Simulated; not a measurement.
TiSi in space group I4_1md (No. 109; Ti on 4a, Si on 4a) at seven volumes, PBE (plane waves, PAW), shape and atoms relaxed at each. One row is withheld.

| V (Å³/atom) | P (GPa) |
|---|---|
| 14.214 | 12.77 |
| 14.682 | 7.84 |
| 15.151 | 3.62 |
| 15.619 | 0.00 |
| 16.088 | -3.12 |
| 16.557 | ? |
| 17.025 | -7.56 |

Task: Fit the shown pressures and predict the withheld one.

Result: P = (3/2)B₀(x^(7/2) − x^(5/2))[1 + (3/4)(B′ − 4)(x − 1)] with x = (V₀/V)^(2/3). Least squares on the six rows gives V₀ = 15.619 Å³/atom, B₀ = 109 GPa, B′ = 4.78. At V = 16.557, x = 0.9619 and P = -5.53 GPa. The run itself gave -5.76 GPa. The relaxed cell changes course at the end of the range: the c axis lengthens with volume up to 16.557 Å³/atom but is shorter again at 17.025, where a grows faster. A single smooth equation of state is therefore only approximate here, and B₀ and B′ depend on whether the last row is included.

The cell is a constructed one: a structure type filled with these elements; neither database checked (COD, Materials Project) lists it. COD files the formula under space group No. 25, so this cell is another polymorph or a model. Whether it is the stable phase at ambient conditions was not checked. Symmetry was held in the PBE relaxation; whether a distortion lowers the energy is not shown. The run is not spin-polarised.

Potentials: the later of the program's two PAW sets.
